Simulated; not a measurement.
A 4-atom cell of Pb2TeS (P4/mmm) from a materials database, relaxed with r2SCAN, was run in a plane-wave code under altered settings. All numbers are computed, without spin polarisation but where a row says otherwise.

```xyz
4
Lattice="4.4428 0.0000 0.0000 0.0000 4.4428 0.0000 0.0000 0.0000 6.3067" Properties=species:S:1:pos:R:3 pbc="T T T"
Te    2.2214    2.2214    0.0000
Pb    0.0000    0.0000    0.0000
Pb    2.2214    2.2214    3.1534
S     0.0000    0.0000    3.1534
```

The base run's other keys:
```yaml
kpoints:
  mp_grid: { grid: [4, 4, 2] }
hamiltonian:
  xc: hse06
scf:
  occupations: { method: fermi_dirac, width: 0.02 }
  n_extra_bands: 5
```

It takes 17 iterations with 2477 plane waves at 420 eV and 12 k points, and leaves a mean stress of +0.47 GPa. The gap over this mesh is 0.428 eV. It ran on 4 threads of Arm Neoverse N1 (shared host).

Outcomes, with energy and stress as changes against the base:
```
                                 setting            outcome  ΔF (meV/atom)  Δ mean stress (GPa)  gap on the mesh (eV)  iterations  wall time
  PBE hybrid, exx coeff 0.15, unscreened  converged, warned              –                 +0.4                 0.616          21       34 s
PBE hybrid, exx coeff 0.1, omega 0.3 1/Å          converged              –                 +0.6                 0.149          17       32 s
PBE hybrid, exx coeff 0.1, omega 0.1 1/Å          converged              –                 +0.5                 0.284          16       33 s
scf.occupations: methfessel_paxton 0.001          converged            0.0                  0.0                 0.428          15       34 s
```
A dash marks a value that wasn't obtained or can't be compared. Stress is positive in compression. The base took 34 s. The base's mesh is coarse for a hybrid, so its own values aren't converged.

- PBE hybrid, exx coeff 0.15, unscreened. That is 15 % exact exchange, at all ranges, against HSE06's 25 % screened at 0.208 1/Å. The mean stress moves by +0.4 GPa and the gap on the mesh by +0.188 eV (to 0.616). Totals of different functionals aren't comparable. Warned: doubtful frontier gap.
- PBE hybrid, exx coeff 0.1, omega 0.3 1/Å. That is 10 % exact exchange, screened with ω = 0.3 1/Å, against HSE06's 25 % screened at 0.208 1/Å. The mean stress moves by +0.6 GPa and the gap on the mesh by -0.279 eV (to 0.149). Totals of different functionals aren't comparable.
- PBE hybrid, exx coeff 0.1, omega 0.1 1/Å. That is 10 % exact exchange, screened with ω = 0.1 1/Å, against HSE06's 25 % screened at 0.208 1/Å. The mean stress moves by +0.5 GPa and the gap on the mesh by -0.144 eV (to 0.284). Totals of different functionals aren't comparable. The program warns that on this mesh the truncation of the exchange isn't bounded, so part of the change can be an error of the mesh.

Within 1 meV an atom, 0.1 GPa and 0.005 eV of the base stay: scf.occupations: methfessel_paxton 0.001.

Spin-orbit coupling is left out; in compounds of Pb, Bi, Tl or Hg it can lower a gap by up to about 1 eV, split its edges or invert the bands.

The stress of a hybrid is loosely converged in these runs.

The meshes of the hybrids are coarse, so their gaps aren't converged to the digits shown.
